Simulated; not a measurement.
According to the unnamed program at the PBEsol level (PAW), CeB₆ in the cubic phase (Pm-3m; Ce on 1b, B on 6e) relaxes to a = 4.090 Å. Its formation energy from the elements is -48 kJ/mol-atom, with no fitted shifts.

Electronic character: metallic (no gap). The magnetic state found is ferromagnetic, in a cell with one Ce atom, which cannot hold antiferromagnetic order between Ce atoms.

The workflow started from a Materials Project entry (that database holds measured and hypothetical structures alike); the Crystallography Open Database files this formula in space group No. 221, but the cells were not matched. Whether it is the stable phase at ambient conditions was not checked. The cell was relaxed with PBEsol under the symmetry of its start; whether a distortion lowers the energy is not shown. Magnetic state: ferromagnetic, chosen from 4 collinear starts compared on coarse meshes (ties went to the first, and starts can fall back to one state), not a proven ground state. The 4f shell is in the valence, and the state reached may lie above the lowest one. No Hubbard U is applied. The references are the lowest solids computed at this level, not always the standard phases. Spin–orbit coupling is left out wherever it is not named.

Potentials: the later of the program's two PAW sets.
